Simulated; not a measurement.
Calculated with an electronic-structure code: Cs₂TlAgBr₆, settings compared

Launch command:

```bash
dft run input.yaml --threads 1 --pin off --max-ram 2560MiB --backend cpu --events-out ev --progress --plain --runs-dir out
```

The input file (plane waves):

```yaml
crystal:
  lattice:
    - [0.0, 5.641356, 5.641356]
    - [5.641356, 0.0, 5.641356]
    - [5.641356, 5.641356, 0.0]
  atoms:
    - { symbol: Tl, position: [0.0, 0.0, 0.0] }
    - { symbol: Ag, position: [0.5, 0.5, 0.5] }
    - { symbol: Cs, position: [0.25, 0.25, 0.25] }
    - { symbol: Cs, position: [0.75, 0.75, 0.75] }
    - { symbol: Br, position: [0.25055, 0.74945, 0.25055] }
    - { symbol: Br, position: [0.25055, 0.74945, 0.74945] }
    - { symbol: Br, position: [0.74945, 0.25055, 0.74945] }
    - { symbol: Br, position: [0.74945, 0.25055, 0.25055] }
    - { symbol: Br, position: [0.25055, 0.25055, 0.74945] }
    - { symbol: Br, position: [0.74945, 0.74945, 0.25055] }
  symmetry: { tolerance: 0.0003 }
kpoints:
  mp_grid: { grid: [3, 3, 3], shift: [0, 0, 0] }
magnetization:
  spin_polarized: false
scf:
  occupations: { method: fermi_dirac }
hamiltonian:
  pseudopotentials: { kind: paw }
  xc: r2scan
basis:
  ecutwfc: 500
output:
  forces: true
  stress: true
  eigenvalues: true
```

Origin of the cell: a known structure type with other elements, at an estimated volume, so it need not be a known compound.

The smearing width isn't typed, so it takes its default of 0.1 eV.

Output of this run (shortened):

```
Pseudopotentials: kind: paw
Pseudopotential: Tl, paw, valence charge 13, recommended cutoff 500 eV (meta_gga), Tl.paw
Pseudopotential: Ag, paw, valence charge 19, recommended cutoff 500 eV (meta_gga), Ag.paw
Pseudopotential: Cs, paw, valence charge 9, recommended cutoff 500 eV (meta_gga), Cs.paw
Pseudopotential: Br, paw, valence charge 7, recommended cutoff 500 eV (meta_gga), Br.paw
Functional definition: r2SCAN
  exchange = r2scan_x(k0 = k0, k1 = k1, a1 = a1)
  correlation = r2scan_c
Crystal: 10 atoms, lattice volume = 359.071 Å³
Basis set: ecut = 500 eV, 9185 PW (Γ), exchange–correlation on 240×240×240 points (64 copies of the dense FFT grid, shifted against one another)
Bands: 56, of which v1, the nominal top of the filled ones, is band 46 counted from 1 (45 counted from 0)
[… 15 lines left out …]
Initial density: superposition of atomic densities (neutral atoms: chi_scale 0, normalization atom), corrected by the library's trained network
Functional: x = r2scan, c = r2scan; τ floored in thin density (d = 2e-4 eV/Å³)
SCF iter   1: F=—  HF=-47203.703473 eV  Δρ=6.20e-3  dr2=1.39e-1  dr2_τ=3.55e-2  defer=5
SCF iter   2: F=—  HF=-47203.717160 eV  Δρ=2.59e-3  dr2=1.54e-2  dr2_τ=2.55e-3  defer=10
SCF iter   3: F=—  HF=-47203.715940 eV  Δρ=1.12e-3  dr2=4.00e-3  dr2_τ=2.00e-4  defer=2
SCF iter   4: F=—  HF=-47203.715658 eV  Δρ=2.04e-4  dr2=1.55e-4  dr2_τ=1.49e-5  defer=2
SCF iter   5: F=—  HF=-47203.715694 eV  Δρ=4.67e-5  dr2=9.73e-6  dr2_τ=9.05e-7  defer=2
SCF iter   6: F=—  HF=-47203.715964 eV  Δρ=1.38e-5  dr2=6.91e-7  dr2_τ=5.23e-8  defer=2
SCF iter   7: F=-47203.715965 eV  HF=-47203.715965 eV  Δρ=3.00e-6  dr2=4.21e-8  dr2_τ=3.63e-9
SCF 1 converged in 7 iterations: F = -47203.715965 eV  dr2 = 4.21e-8
SCF converged after 7 iterations
Free energy (F): -47203.715965 eV
Harris-Foulkes:  -47203.715965 eV  (|F-HF|=4.22e-8)
Internal energy: -47203.682626 eV  (E = F + TS)
E sigma→0 (E₀):  -47203.699295 eV
Entropy (-TS):   -0.033339 eV (-3.334 meV/atom)
Fermi energy:    3.322739 eV
--- Per-component energies (eV) ---
  E_band       = -773.492994
  E_kinetic    = 1951.991890
  E_local      = -7688.813564  (includes V_loc(G=0)·N_el)
  E_nonlocal   = 881.318735
  E_hartree    = 3102.103270
  E_xc         = -2220.666496
  E_vxc        = -1373.908624  (∫ρ·V_xc dr)
  E_paw        = -37932.886380  (= ΣΔE_a)
  E_vpaw       = -826.711508  (= ΣTr[D̂ρ^β])
  E_aug_tail   = 0.000089  (compensation charges beyond the density's cutoff)
  E_vtau       = 78.421025  (kinetic-family band-sum trace: ∫τ·v_τ [+ j·A + Jᵃ·Aᵃ] dr)
  E_ewald      = -5296.411216
  E_core_change = -0.318954  (= ΣΔE_core)
  E_smearing   = -0.033339  (= −TS)
  Σ components = -47203.715965   (vs F -47203.715965, Δ=0.00e0)
--- Forces (eV/Å), atoms counted from 1 ---
  atom   1  Tl    -0.000000     0.000000     0.000000
[… 4 lines left out …]
  atom   6  Br     0.055468    -0.000000    -0.000000
  atom   7  Br    -0.000000     0.055468    -0.000000
  atom   8  Br    -0.055468    -0.000000     0.000000
  atom   9  Br     0.000000     0.000000    -0.055468
  atom  10  Br     0.000000    -0.000000     0.055468
  max |Σ_I F_I| component: 2.07e-17 eV/Å
--- Stress (GPa, compression-positive) ---
       -0.814197       0.000000       0.000000
       -0.000000      -0.814197      -0.000000
        0.000000      -0.000000      -0.814197
  P = ⅓ Tr σ = -0.8142 GPa (-8.142 kbar)
```

The same input was run again with these changes:

1. `basis.ecutrho_ratio` default → 9
2. `scf.mixing.algorithm` default → msr1; `scf.mixing.beta` default → 0.3; `scf.mixing.ndim` default → 4
3. `hamiltonian.hubbard` default → { sites: [{ species: Ag, l: d, u_eff: 1.0 }], double_counting: amf }
4. `scf.n_extra_bands` default → 0; `scf.occupations` { method: fermi_dirac } → { method: fermi_dirac, width: 0.3 }; `scf.max_iter` default → 60

| run | end | SCF iterations | P (GPa) | max force component (eV/Å) | moment (μB) | ΔE(σ→0) (meV/atom) |
| --- | --- | --- | --- | --- | --- | --- |
| base | converged | 7 | -0.81 | 0.055 | – | 0 |
| 1 | input refused | 0 | – | – | – | – |
| 2 | converged | 8 | -0.81 | 0.055 | – | 0.00 |
| 3 | converged | 9 | -0.81 | 0.053 | – | – |
| 4 | input refused | 0 | – | – | – | – |

Energies are compared only where functional, datasets, charge and starting cell are the same.

Caveats of the base run: no spin-orbit coupling, though heavy elements are present; the k mesh is coarse if the cell is a metal.

The base run ran for 11 s on 1 thread of Intel(R) Xeon(R) 6975P-C (Granite Rapids), with other jobs on the host, peak memory 1.6 GiB, from the program's own first density.
